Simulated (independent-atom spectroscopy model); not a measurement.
X-ray reflectivity of TiN / Al₂O₃

Simulated: specular X-ray reflectivity by Parratt recursion with Névot-Croce roughness and Henke factors; no beam divergence or background; θ is the grazing angle of incidence, not 2θ. Photon energy 17479.3 eV; layers from the top.

| layer | density (g/cm³) | thickness (nm) | roughness of its top (nm) |
| --- | --- | --- | --- |
| TiN | 4.82 | 9.44 | 0.93 |
| Al₂O₃ | 3.95 | substrate | 0.88 |

(θ (°), log₁₀ R): (0.100, -0.01), (0.150, -0.59), (0.200, -1.50), (0.250, -2.36), (0.300, -2.69), (0.350, -2.95), (0.400, -3.44), (0.450, -4.00), (0.500, -4.23), (0.550, -4.43), (0.600, -4.87), (0.650, -5.46), (0.700, -5.74), (0.750, -5.92), (0.800, -6.34), (0.850, -6.98), (0.900, -7.41), (0.950, -7.57), (1.000, -7.97), (1.050, -8.66)

The reflectivity stays below one half from 0.15° on. Away from its ends the grid shows no minima deeper than 0.02 in log₁₀ R, and log₁₀ R is -8.7 at 1.05°.
